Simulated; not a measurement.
Te$_{2}$Rh in space group P-3m1 (No. 164; Rh on 1a, Te on 2d), plane-wave PAW PBE, all energies at zero smearing, with the estimated change up to a 700 eV cutoff added, with one set of potentials and settings (totals compare only within such a set). Cell of 3 atoms (1 Rh, 2 Te): -20363.951 eV.

```json
[
 {"element": "Rh", "reference phase": "Fm-3m, 1 atoms in the cell", "E (eV/atom)": "-6402.8911"},
 {"element": "Te", "reference phase": "P3_221, 3 atoms in the cell", "E (eV/atom)": "-6979.9590"}
]
```

Formation energy per atom, worked out: (-20363.951 − 1×(-6402.8911) − 2×(-6979.9590))/3 = -0.381 eV/atom (-37 kJ per mol of atoms), at 0 K, without zero-point energy or fitted corrections.

The workflow started from an entry of the Crystallography Open Database (COD), which files this formula under 2 space groups. Its standing as an ambient phase is unchecked. The PBE relaxation kept the symmetry of its start; its stability against distortions is not shown here. The run is not spin-polarised. A crystal of weakly bound layers computed without a dispersion correction: the cell and the soft elastic constants depend strongly on that. The references are the lowest solids computed at this level, not always the standard phases. Scalar-relativistic: spin–orbit coupling is off unless named, which matters more the heavier the elements.

Potentials: the later of the program's two PAW sets.
